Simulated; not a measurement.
**Ga: a jump of Li**

All numbers below come from DFT PBE, scalar-relativistic, plane waves, PAW. Settings: 420 eV cutoff, 4×4×3 k-mesh, shifted by half a step, Gaussian smearing of 0.10 eV, no spin polarisation.

Host crystal, relaxed:

```xyz
4
Lattice="2.2865 -3.8704 0.0000 2.2865 3.8704 0.0000 0.0000 0.0000 4.5893" Properties=species:S:1:pos:R:3 pbc="T T T"
Ga    2.2865   -1.2098    1.9159
Ga    2.2865   -2.6605    4.2105
Ga    2.2865    1.2098    2.6733
Ga    2.2865    2.6605    0.3787
```

In a supercell of 16 host sites, interstitial Li hops to an equivalent place, moving 3.24 Å between the relaxed ends. Climbing-image nudged elastic band at fixed cell with images 0 (start) to 6 (end), the path measured over all atoms, converged to 0.05 eV/Å; the order of the saddle wasn't checked, and the small cell leaves errors of about a tenth of an eV.

Supercell rows in host cell vectors: 1 1 -1; 1 1 1; 1 -1 0. Li was set at (0.000, 0.100, 0.450) of the host cell.

At the relaxed start Li has 2 Ga at 2.52 Å, 6 Ga at 2.68 Å, 1 Ga at 2.80 Å, 1 Ga at 2.81 Å.

Q: What barrier does the band give, and what surrounds the atom at the top?

A: 0.47 eV at image 3, where Li has 4 Ga at 2.41 Å, 2 Ga at 2.98 Å, 2 Ga at 2.99 Å.

Cost: 1 run of about 35 core-minutes, on AMD EPYC 9R45 (Zen 5) (shared hosts).